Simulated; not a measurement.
Input:

Input:
```yaml
crystal:
  lattice:
    - [2.2536538238, -3.8177164487, 0.0]
    - [2.2536538238, 3.8177164487, 0.0]
    - [0.0, 0.0, 4.5089986661]
  atoms:
    - { symbol: Ga, position: [0.6558343689, 0.3441656311, 0.4167766053] }
    - { symbol: Ga, position: [0.3441656311, 0.6558343689, 0.5832233947] }
    - { symbol: Ga, position: [0.8441656311, 0.1558343689, 0.9167766053] }
    - { symbol: Ga, position: [0.1558343689, 0.8441656311, 0.0832233947] }
kpoints:
  mp_grid: { grid: [11, 11, 9] }
  band_path:
    path:
      - [[0.0, 0.0, 0.0], [-0.5, 0.5, 0.0], [-0.3371178368, 0.6628821632, 0.0]]  # Γ-Y-C_0
      - [[0.3371178368, 0.3371178368, 0.0], [0.0, 0.0, 0.0], [0.0, 0.0, 0.5], [0.3371178368, 0.3371178368, 0.5]]  # Σ_0-Γ-Z-A_0
      - [[-0.3371178368, 0.6628821632, 0.5], [-0.5, 0.5, 0.5], [-0.5, 0.5, 0.0]]  # E_0-T-Y
      - [[0.0, 0.0, 0.0], [0.0, 0.5, 0.0], [0.0, 0.5, 0.5], [0.0, 0.0, 0.5], [-0.5, 0.5, 0.5]]  # Γ-S-R-Z-T
    npoints: 10
basis: { xc_grid: 2 }
hamiltonian:
  xc: pbe
  dispersion: d3bj
  pseudopotentials: { kind: paw }
scf:
  n_extra_bands: 8
  convergence: { dr2_threshold: 0.0000000001 }
  occupations: { method: gaussian, width: 0.1 }
checkpoint: { write: metal.run }
output:
  forces: true
  stress: true
  eigenvalues: true
  cutoff_correction: 700 eV
  dos:
    e_range: [-15.0, 12.0]
    de: 0.05
    nscf_kmesh: { grid: [16, 16, 14] }
    projected: { site_lists: { cell: [Ga] } }
```

Output (shortened):

```
Pseudopotential: Ga, paw, valence charge 13
Functional definition: PBE
Crystal: 4 atoms, lattice volume = 77.589 Å³
Basis set: ecut = 420 eV, 1517 PW (Γ), exchange–correlation on 60×60×64 points (8 copies of the dense FFT grid, shifted against one another)
Bands: 34, of which v1, the nominal top of the filled ones, is band 26 counted from 1 (25 counted from 0)
Symmetry: 8 space group operations
Space group: Cmce (ITA 64), of the structure as read, at distance tolerance 4.3e-5 Å
k-points: 180 of 1089
SCF iter   1: F=—  HF=-15133.254879 eV  |F-HF|=—  |Δ(HF+E_count)|=         —  Δρ=1.47e-3  dr2=1.57e-3  ethr=1.77e-3  ⟨swp⟩=5.5  Hψ=23758  notcnv=0  defer=49
preconditioner: auto → Kerker (q_TF=auto, 2.552 Å⁻¹)
SCF iter   2: F=—  HF=-15133.252697 eV  |F-HF|=—  |Δ(HF+E_count)|=   2.18e-3  Δρ=1.02e-3  dr2=7.24e-4  ethr=3.03e-6  ⟨swp⟩=2.0  Hψ=11172  notcnv=0  defer=58
SCF iter   3: F=—  HF=-15133.252501 eV  |F-HF|=—  |Δ(HF+E_count)|=   1.96e-4  Δρ=5.85e-4  dr2=3.32e-4  ethr=1.39e-6  ⟨swp⟩=2.0  Hψ=9300  notcnv=0  defer=58
SCF iter   4: F=—  HF=-15133.252543 eV  |F-HF|=—  |Δ(HF+E_count)|=   4.15e-5  Δρ=2.78e-4  dr2=3.78e-5  ethr=6.38e-7  ⟨swp⟩=2.0  Hψ=10388  notcnv=0  defer=58
SCF iter   5: F=—  HF=-15133.252514 eV  |F-HF|=—  |Δ(HF+E_count)|=   2.86e-5  Δρ=1.16e-4  dr2=5.54e-6  ethr=7.28e-8  ⟨swp⟩=2.0  Hψ=10304  notcnv=0  defer=58
SCF iter   6: F=—  HF=-15133.252510 eV  |F-HF|=—  |Δ(HF+E_count)|=   4.88e-6  Δρ=2.34e-5  dr2=3.01e-7  ethr=1.07e-8  ⟨swp⟩=2.0  Hψ=10085  notcnv=0  defer=58
SCF iter   7: F=—  HF=-15133.252514 eV  |F-HF|=—  |Δ(HF+E_count)|=   4.70e-6  Δρ=8.02e-6  dr2=3.31e-8  ethr=5.79e-10  ⟨swp⟩=2.0  Hψ=10388  notcnv=0  defer=58
SCF iter   8: F=—  HF=-15133.252514 eV  |F-HF|=—  |Δ(HF+E_count)|=   6.90e-9  Δρ=5.85e-6  dr2=1.49e-8  ethr=6.36e-11  ⟨swp⟩=2.0  Hψ=6186  notcnv=0  defer=58
SCF iter  10: F=-15133.252514 eV  HF=-15133.252514 eV  |F-HF|=5.46e-12  |Δ(HF+E_count)|=  5.91e-10  Δρ=7.22e-8  dr2=4.24e-12  ethr=1.00e-12  ⟨swp⟩=6.5  Hψ=30219  notcnv=0
SCF 1 converged in 10 iterations: F = -15133.252514 eV  dr2 = 4.24e-12
NSCF: frozen V_eff on 114 k-points
NSCF: frozen V_eff on 584 k-points
SCF converged after 10 iterations
Free energy (F): -15133.252514 eV
Harris-Foulkes:  -15133.252514 eV  (|F-HF|=5.46e-12)
Internal energy: -15133.247944 eV  (E = F + TS)
E sigma→0 (E₀):  -15133.250229 eV
Entropy (-TS):   -0.004570 eV (-1.143 meV/atom)
Estimated correction to a cutoff of 700 eV: -0.006097 eV
Fermi energy:    9.153564 eV
--- Per-component energies (eV) ---
  E_band       = -173.227933
  E_kinetic    = 461.884518
  E_local      = -7567.643955  (includes V_loc(G=0)·N_el)
  E_nonlocal   = 1690.574023
  E_hartree    = 3551.764288
  E_xc         = -277.859814
  E_vxc        = -233.486149  (∫ρ·V_xc dr)
  E_paw        = -7945.424163  (= ΣΔE_a)
  E_vpaw       = -1628.084680  (= ΣTr[D̂ρ^β])
  E_aug_tail   = -0.000417  (compensation charges beyond the density's cutoff)
  E_ewald      = -5045.346483
  E_disp       = -1.195941  (pairwise vdW)
  E_smearing   = -0.004570  (= −TS)
  E_closure    =  0.000000  (closes the sum)
  Σ components = -15133.252514   (vs F -15133.252514, Δ=0.00e0)
  [band-id]    e_kinetic+e_local+e_nonlocal+2·e_hartree+e_vxc+e_vpaw+e_augmentation_tail = -173.228085   (vs E_band -173.227933, Δ=-1.52e-4)
--- Forces (eV/Å), atoms counted from 1 ---
  atom   1  Ga     0.00000000     0.00041181    -0.00010452
  atom   2  Ga     0.00000000    -0.00041181     0.00010452
  atom   3  Ga     0.00000000    -0.00041181    -0.00010452
  atom   4  Ga     0.00000000     0.00041181     0.00010452
  max |Σ_I F_I| component: 5.55e-17 eV/Å
--- Stress (GPa, compression-positive) ---
       -0.001404       0.000000       0.000000
        0.000000       0.003807       0.000000
        0.000000       0.000000      -0.005839
  P = ⅓ Tr σ = -0.0011 GPa (-0.011 kbar)
--- Band table (eV; the first three rows and the last of 180) ---
  k-point 0: bands = ["-5.9620", "-5.9551", "-5.9220", "-5.9047", "-5.8830", "-5.8602", "-5.7967", "-5.7459", "-5.7217", "-5.7010", "-5.6980", "-5.6870", "-5.6749", "-5.6360", "-5.6158", "-5.5619", "-5.5103", "-5.4982", "-5.4724", "-5.3892", "-1.9322", …
  k-point 1: bands = ["-5.9618", "-5.9556", "-5.9153", "-5.9102", "-5.8829", "-5.8557", "-5.7992", "-5.7707", "-5.7159", "-5.7065", "-5.6975", "-5.6791", "-5.6620", "-5.6291", "-5.6277", "-5.5510", "-5.5101", "-5.4976", "-5.4736", "-5.3931", "-1.8400", …
  k-point 2: bands = ["-5.9661", "-5.9371", "-5.9210", "-5.9154", "-5.8820", "-5.8526", "-5.8019", "-5.7847", "-5.7445", "-5.7385", "-5.6686", "-5.6620", "-5.6488", "-5.6263", "-5.6218", "-5.5315", "-5.5089", "-5.4972", "-5.4770", "-5.4052", "-1.5631", …
  k-point 179: bands = ["-5.9908", "-5.9691", "-5.9069", "-5.8979", "-5.8965", "-5.8808", "-5.8447", "-5.8181", "-5.7403", "-5.7077", "-5.6451", "-5.6388", "-5.6022", "-5.5896", "-5.5880", "-5.5654", "-5.5046", "-5.4922", "-5.4589", "-5.4420", "1.1480", …
```

Cost: very roughly 70 core-seconds on shared cores.

Symmetry was held in the PBE+D3(BJ) relaxation. The pairwise dispersion correction was not fitted to metals. Spin–orbit coupling is left out wherever it is not named.

Potentials: the later of the program's two PAW sets.

The program is a plane-wave DFT code.
